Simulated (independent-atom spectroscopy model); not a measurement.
Model calculation of the angle-resolved photoelectron peak ratio of a uniform film on a substrate, with effective attenuation lengths from TPP-2M inelastic mean free paths (nominal band gaps) corrected for elastic scattering by the single-scattering albedo, Dirac-Hartree-Slater cross sections, magic-angle geometry in the dipole approximation. Angles are from the surface normal. Film WSe₂ (8.92 g/cm³) on Si (2.33 g/cm³), photon energy 1253.6 eV, peaks W 4d5/2 (film) and Si 2s (substrate).

Attenuation lengths: 1.46 nm for the film peak in the film, 1.57 nm for the substrate peak in the film and 2.33 nm in the substrate.

Question: The model is R = R∞·[1 − exp(−d/(L_f cos θ))]/exp(−d/(L_s cos θ)), with L_f and L_s the lengths of the film and substrate peaks in the film, and R∞ = 1.841 the ratio of the two bulk signals. How thick is the film?

```
emission angle (°)  film/substrate ratio
                 0                  13.4
                10                  13.9
                20                  15.6
                30                  19.2
                40                  27.0
                45                  34.3
                50                  46.7
                55                  70.0
```

Answer: d = 3.3 nm. At normal emission 1 − exp(−d/L_f) = 0.895 and exp(−d/L_s) = 0.123, which gives R ≈ 13.4.
